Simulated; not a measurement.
Input:

La₂O₃:
Space group P-3m1 (No. 164); a = b = 3.9353 Å, c = 6.1255 Å, α = β = 90.00°, γ = 120.00°

| atom | site | symmetry | x | y | z |
|---|---|---|---|---|---|
| La | 2d | 3m. | 0.3333 | 0.6667 | 0.2461 |
| O | 2d | 3m. | 0.6667 | 0.3333 | 0.3539 |
| O | 1a | -3m. | 0.0000 | 0.0000 | 0.0000 |

This is the r²SCAN-relaxed structure.

Problem. All from the unnamed program at the r²SCAN level (PAW), unless another level is named. Give the Bader charges.

Solution. La +2.09, O -1.44 to -1.37 e.

Problem. And the static dielectric constant ε0 (ions relaxed, cell fixed)?

Solution. 25.8 (xx = yy), 26.6 (zz).

Symmetry was held in the r²SCAN relaxation; of distortions, only those at the zone centre were tested. Scalar-relativistic: spin–orbit coupling is off unless named, which matters more the heavier the elements.

Potentials: the earlier of the program's two PAW sets. The files were generated under PBE; for other functionals the program regenerates the frozen cores, and for LDA and PBEsol the local potential too.
